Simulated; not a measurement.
## LiTaF6 and its competing phases

All numbers below come from DFT PBE, scalar-relativistic, plane waves, PAW. All cells share a 420 eV cutoff and Γ-centred k meshes spaced at most about 0.3 Å⁻¹ (2π included). No spin polarisation.

The zero of energy is the elements' standard structures at the same level (F₂ as a molecule); no fitted shifts are applied.

Temperature and zero-point effects are left out. Spin–orbit coupling, which can matter for Ta, is left out.

The competitors are the elements and 4 reference phases of this chemical system (from databases or known types: LiF, LiTaF6, TaF3, TaF5), relaxed at the same level; other known phases may be missing.

The candidate was reached from: a relaxed cell, shaken at random and relaxed again.

```yaml
crystal:
  lattice:
    - [5.13164, 0.00000, 0.00000]
    - [-2.56582, 4.44413, 0.00000]
    - [0.00000, 0.00000, 4.79695]
  atoms:
    - { symbol: Li, position: [0.00000, 0.00000, 0.00000] }
    - { symbol: Ta, position: [0.33333, 0.66667, 0.50000] }
    - { symbol: F, position: [0.65086, 0.95321, 0.73600] }
    - { symbol: F, position: [0.30235, 0.34914, 0.73600] }
    - { symbol: F, position: [0.04679, 0.69765, 0.73600] }
    - { symbol: F, position: [0.65086, 0.69765, 0.26400] }
    - { symbol: F, position: [0.04679, 0.34914, 0.26400] }
    - { symbol: F, position: [0.30235, 0.95321, 0.26400] }
```

Question: Is it stable, and against what?

Answer: Not the lowest form: another structure of the same formula lies lower. Its formation energy is -3.235 eV/atom. The lowest competing phase at this composition is this:

```json
{"phase": "LiTaF6", "space group": "Fm-3m (No. 225)", "source": "Materials Project", "share of atoms": "1.0000", "ΔE_f (eV/atom)": "-3.265"}
```

The candidate lies 30 meV/atom above this phase. The candidate matches no cell in the subsets of the Crystallography Open Database and the Materials Project at hand. Such a margin is small enough for a metastable phase. Checks: phonons real on a 2×2×2 q mesh, imaginary between its points (to 13i cm⁻¹, which can come from the interpolation).
